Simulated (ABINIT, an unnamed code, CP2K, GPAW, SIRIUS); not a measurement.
**The equilibrium volume of HgF2**

The structure is cubic, space group Fm-3m (No. 225). The conventional cell has a = 5.540 Å, b = 5.540 Å, c = 5.540 Å, α = 90.00°, β = 90.00°, γ = 90.00°. Hg (site symmetry m-3m) is surrounded by 8 F at 2.40 Å. Around F (site symmetry -43m) lie 4 Hg at 2.40 Å.

```csv
rung,level,program and potentials,cutoff (eV),k mesh,smearing,task,core time,chip,equilibrium volume (Å³/atom),notes
LDA,LDA,"unnamed code, unnamed-code PAW",420,8 × 8 × 8,fermi-dirac 0.05,equation of state,17 s,Arm Neoverse N1,13.51,"potentials made for PBE, which the unnamed code adapts in part"
meta-GGA,r2SCAN,"unnamed code, unnamed-code PAW",500,8 × 8 × 8,fermi-dirac 0.05,equation of state,20 s,Intel Xeon Platinum 8488C Sapphire Rapids,14.23,"potentials made for PBE, which the unnamed code adapts in part"
GGA,PBEsol,"unnamed code, unnamed-code PAW",420,8 × 8 × 8,fermi-dirac 0.05,equation of state,21 s,Arm Neoverse N1,14.16,"potentials made for PBE, which the unnamed code adapts in part"
GGA,PBEsol,"ABINIT, PseudoDojo NC SR PBEsol v0.4.1 standard",1143,6 × 6 × 6,fermi-dirac 0.05,relaxation of cell and atoms,-,Arm Neoverse V1,14.11,-
LDA,LDA,"GPAW, the program's PAW data sets (release 1.2.1) made for this functional",800,8 × 8 × 8,fermi-dirac 0.05,equation of state,-,Arm Neoverse V2,(a),-
GGA,PBEsol,"GPAW, PAW data sets generated for this functional",800,8 × 8 × 8,fermi-dirac 0.05,equation of state,-,Arm Neoverse V2,(b),-
LDA,LDA,"CP2K, GTH_POTENTIALS Hg GTH-PADE-q12, F GTH-PADE-q7; TZVP-MOLOPT-PBE-GTH basis",-,8 × 8 × 8,fermi-dirac 0.026,equation of state,-,Arm Neoverse V2,13.65,atomic basis
GGA,PBEsol,"SIRIUS, PseudoDojo 0.4.1 PBEsol standard (scalar relativistic)",1152,8 × 8 × 8,fermi-dirac 0.05,equation of state,-,Arm Neoverse V2,14.11,-
```

Times are single runs on shared hosts and different chips, so they are rough; meshes, cutoffs and the tasks' sizes weigh on the time. All rows: no spin polarisation. Smearing widths are in eV. Meshes differ between rows, which moves values too. Meshes are those of the run's cell of 3 atoms unless a note names another. Relaxations start from the cell shown or near it and stop with a little pressure left. Runs on faulty files, with rough fits or with known faults for this quantity aren't shown. PBE isn't shown for this crystal. No row holds spin-orbit coupling.

Q: Estimate the values left out from the other rows.

A: (a) 13.61 Å³/atom; (b) 14.24 Å³/atom.
